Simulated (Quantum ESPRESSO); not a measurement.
```xyz
3
Lattice="3.5121 0.0000 0.0000 0.0000 3.5121 0.0000 0.0000 0.0000 15.8000" Properties=species:S:1:pos:R:3 pbc="T T T"
S      0.0000     1.7561    -1.4054
S      1.7561     0.0000     1.4054
Ge     0.0000     0.0000     0.0000
```

The PBEsol cell relaxed from Materials Project entry mp-1071032 was given a biaxial strain of +1.5 % in the plane, and the atoms were relaxed again, with the Coulomb interaction truncated along z.

Task: What does norm-conserving PBEsol (Quantum ESPRESSO, 78 Ry, no spin-orbit coupling) give for the electronic structure near the Fermi level?

Result: The PBEsol gap is indirect, 1.32 eV, from X to Γ; the smallest direct gap is 1.55 eV. The valence-band maximum lies 5.70 eV below the vacuum level. Spin-orbit splittings are left out.

This is a model layer cut from the bulk structure; whether it is stable on its own was not checked.
